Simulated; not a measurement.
Consider the following.

SiO2:
```cif
data_O4Si2
_chemical_formula_sum 'Si2 O4'
_space_group_name_H-M_alt 'P 1'
_space_group_IT_number 1
_cell_length_a 4.19451
_cell_length_b 4.19451
_cell_length_c 2.67822
_cell_angle_alpha 90.000
_cell_angle_beta 90.000
_cell_angle_gamma 90.000
loop_
_space_group_symop_operation_xyz
  'x, y, z'
loop_
_atom_site_label
_atom_site_type_symbol
_atom_site_fract_x
_atom_site_fract_y
_atom_site_fract_z
_atom_site_occupancy
Si1 Si 0.50000 0.50000 0.50000 1
Si2 Si 0.00000 0.00000 0.00000 1
O1 O 0.69395 0.69395 0.00000 1
O2 O 0.30605 0.30605 0.00000 1
O3 O 0.80605 0.19395 0.50000 1
O4 O 0.19395 0.80605 0.50000 1
```

This is the PBEsol-relaxed structure.

Task: All from PBEsol in a plane-wave PAW code, unless another level is named. Give the electronic dielectric constant ε∞ (DFPT).

Result: 3.43 (xx = yy), 3.60 (zz).

Task: Next, the Born charges (a third of the trace)?

Result: Si +3.91, O -1.96 e.

Space group P4_2/mnm (rutile). This is a known high-pressure phase of the composition, computed here at zero pressure and temperature. Symmetry was held in the PBEsol relaxation; its stability against distortions is not shown here.

Potentials: the earlier of the program's two PAW sets. The files were generated under PBE; for other functionals the program regenerates the frozen cores, and for LDA and PBEsol the local potential too.
